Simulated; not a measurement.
Input and command of a plane-wave DFT calculation:

```yaml
crystal:
  lattice:
    - [3.076198703, 0.0, 0.0]
    - [-1.5380993515, 2.6640662239, 0.0]
    - [0.0, 0.0, 8.8028327824]
  atoms:
    - { symbol: Na, position: [0.6666666667, 0.3333333333, 0.25] }
    - { symbol: Ni, position: [0.0, 0.0, -0.0441464101], spin: -1.73 }
    - { symbol: Ni, position: [0.0, 0.0, 0.5441464101], spin: -1.73 }
    - { symbol: O, position: [0.6666666667, 0.3333333333, 0.8294731543] }
    - { symbol: O, position: [0.3333333333, 0.6666666667, 0.067216665] }
    - { symbol: O, position: [0.3333333333, 0.6666666667, 0.432783335] }
    - { symbol: O, position: [0.6666666667, 0.3333333333, 0.6705268457] }
basis:
  ecutwfc: 420
kpoints:
  mp_grid: { grid: [12, 12, 4] }
hamiltonian:
  xc: pbe
  dispersion: d3bj
  hubbard: { sites: [{ species: Ni, l: d, u_eff: 6.2 }] }
scf:
  occupations: { method: gaussian, width: 0.1 }
output:
  forces: true
  stress: true
  eigenvalues: true
  populations: true
  write_density: true
  write_potential: true
  elf: true
  volumetric_format: npy
magnetization:
  spin_polarized: true
relax:
  adjacent_minimum: "off"
  f_tol: 0.025
  max_steps: 70
  cell: { stress_tol: 0.12 }
```

```bash
dft run input.yaml --threads 2 --pin off --max-ram 5120MiB --backend cpu --events-out ev --progress --plain --runs-dir out
```

Processor: Arm Neoverse V1, 2 threads, on a host shared with other jobs.

Problem. Estimate time, memory and problem size.

Solution. About 91 s on 2 threads of Arm Neoverse V1, on a shared host, peak memory 0.69 GiB. It solves 44 bands at 57 k points (the mesh reduced by the symmetry that the task leaves, which can be less than the crystal's) with about 1385 plane waves (on the last cell), in 34 SCF iterations over 2 ionic steps.
